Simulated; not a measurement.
According to DFT-PBEsol with PAW potentials, ZnInNO in the trigonal phase (P3m1; In on 1b, Zn on 1c, O on 1b, N on 1c) relaxes to a = 3.439 Å, c = 5.398 Å. In has 4 nearest neighbours from 2.09 Å (tetrahedral); Zn has 4 nearest neighbours from 1.97 Å (tetrahedral); O has 4 nearest neighbours from 2.08 Å (tetrahedral); N has 4 nearest neighbours from 1.97 Å (tetrahedral). Its formation energy from the elements is -64 kJ/mol of atoms, with no fitted shifts.

Electronic character: no gap, with almost no states at the Fermi level (zero-gap or semimetallic). The screened hybrid HSE06 puts the gap at 1.07 eV (a hybrid on a coarse mesh can open a false gap in a semimetal). Gap from PBEsol with spin–orbit coupling: none (metallic).

The bulk modulus is 133 GPa. The highest mode at Γ lies at 555 cm⁻¹.

The start of the workflow was typed in or built on a structure type; neither database checked (COD, Materials Project) lists it. Whether it is the stable phase at ambient conditions was not checked. Symmetry was held in the PBEsol relaxation; whether a distortion lowers the energy is not shown. As this level gives no gap, phonon frequencies hold no LO–TO term and depend on the k-mesh and smearing (Fermi–Dirac, 0.1 eV here). The references are the lowest solids computed at this level, not always the standard phases (solids in place of the gases). Scalar-relativistic: spin–orbit coupling is off unless named, which matters more the heavier the elements.

Potentials: the earlier of the program's two PAW sets. The files were generated under PBE; for other functionals the program regenerates the frozen cores, and for LDA and PBEsol the local potential too.
